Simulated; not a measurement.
A generated cell, not matched to a known phase here, of Cd$_{3}$SiS$_{2}$: P3m1 (No. 156), hP6; a = 4.036 Å, b = 4.036 Å, c = 11.164 Å, α = 90.00°, β = 90.00°, γ = 120.00°; Si 1a (0.000, 0.000, 0.770); S 1b (0.333, 0.667, 0.415); S 1c (0.667, 0.333, 0.098); Cd 1a (0.000, 0.000, 0.003); Cd 1b (0.333, 0.667, 0.641); Cd 1c (0.667, 0.333, 0.323). All values below come from PBE (plane waves to 420 eV, PAW, scalar-relativistic). Element references, the lowest calculated here: Cd (P6₃/mmc), Si (Fd-3m), S (Fddd).

Total energies (eV/atom, σ → 0; comparable only within this code, potentials and settings):

```tsv
phase	E (eV/atom)
Cd3SiS2 (P3m1)	-4534.047
Cd (P6₃/mmc)	-8254.454
Si (Fd-3m)	-635.810
S (Fddd)	-902.059
```

Problem. What is the formation energy of this P3m1 form of Cd3SiS2 from the elements?

Solution. E_f = -4534.047 − [3 × (-8254.454) + 1 × (-635.810) + 2 × (-902.059)] / 6 = -0.17 eV/atom (-1.0 eV per formula unit).

A lower structure of this composition may exist.

Static energies, no anion corrections, no zero-point energy. Values are rounded to 0.01 eV/atom. Not shown to be the ambient phase of their composition (a lower form may be missing, and a cell relaxed within its start's symmetry can be a saddle point): Cd3SiS2 (P3m1). The compounds carry no spin polarisation.
